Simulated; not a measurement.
As:
```
As
1.0
    2.72105     0.00000     0.00000
   -1.36052     2.35650     0.00000
    0.00000     0.00000    26.00000
As
1
Direct
  0.00000   0.00000   0.50000
```
Free-standing layer in the xy plane with vacuum along z and no interaction between images.

In-plane strain on the r²SCAN+D4-relaxed layer, atoms relaxed; r²SCAN+D4 in a plane-wave PAW code. Strained cells keep their symmetry and size, so buckling under compression is not allowed; words on stability below refer to the unstrained layer.

| strain x / y (%) | ΔE (meV/atom) | tension xx (N/m) | tension yy (N/m) | work function (eV) |
|---|---|---|---|---|
| -4 / -4 | 77.4 | -4.94 | -4.94 | 4.80 |
| -2 / -2 | 19.1 | -2.51 | -2.51 | 4.88 |
| -1 / 0 | 1.2 | -0.67 | -0.48 | 4.94 |
| 0 / 0 | 0.0 | 0.00 | 0.00 | 4.96 |
| 1 / 0 | 1.2 | 0.65 | 0.43 | 4.98 |
| 2 / 2 | [?] | [?] | [?] | [?] |
| 4 / 4 | [?] | [?] | [?] | [?] |

Some entries are withheld; supply them.


- 4 / 4, ΔE (meV/atom): 59.4
- 4 / 4, tension xx (N/m): 3.06
- 4 / 4, tension yy (N/m): 3.06
- 4 / 4, work function (eV): 5.09
- 2 / 2, ΔE (meV/atom): 16.7
- 2 / 2, tension xx (N/m): 1.98
- 2 / 2, tension yy (N/m): 1.98
- 2 / 2, work function (eV): 5.03

Space group P6/mmm (flat triangular-type). The layer was typed in or built on a layer type; whether it exists free-standing was not checked. It is flat by the symmetry kept. Symmetry was held in the r²SCAN+D4 relaxation; whether a distortion lowers the energy is not shown.

Potentials: the later of the program's two PAW sets.
